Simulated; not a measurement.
The relaxed structure here is a generated cell of CoO: the first start was made by placing the elements on the sites of a structure type, and the end was not matched to a known phase here, so it may be hypothetical. Known forms of CoO include space group No. 225.

One stationary structure of CoO. Space group Pmmm (No. 47). Method: PBEsol (plane waves to 420 eV, PAW, scalar-relativistic).

```cif
data_CoO
_chemical_formula_sum 'Co1 O1'
_space_group_name_H-M_alt 'Pmmm'
_space_group_IT_number 47
_space_group_name_Hall '-P 2 2'
_cell_length_a 2.62986
_cell_length_b 2.74799
_cell_length_c 2.81540
_cell_angle_alpha 90.000
_cell_angle_beta 90.000
_cell_angle_gamma 90.000
loop_
_atom_site_label
_atom_site_type_symbol
_atom_site_symmetry_multiplicity
_atom_site_Wyckoff_symbol
_atom_site_fract_x
_atom_site_fract_y
_atom_site_fract_z
_atom_site_occupancy
Co1 Co 1 d 0.50000 0.00000 0.50000 1
O1 O 1 g 0.00000 0.50000 0.50000 1
```

**Question.** Predict the magnetic moment from PBEsol.

**Answer.** Net 1.07 μB/atom, ferromagnetic.

Spin state reached: ferromagnetic (net 1.07 μB/atom), from parallel starting moments; other spin orders were not run from this start. Real CoO is an antiferromagnetic insulator. The d or f electrons are treated with no Hubbard U. A magnetic insulating state can be missed without it.

The run could not lose the symmetry of its start; a randomly shaken copy of 4 atoms returns to this structure.
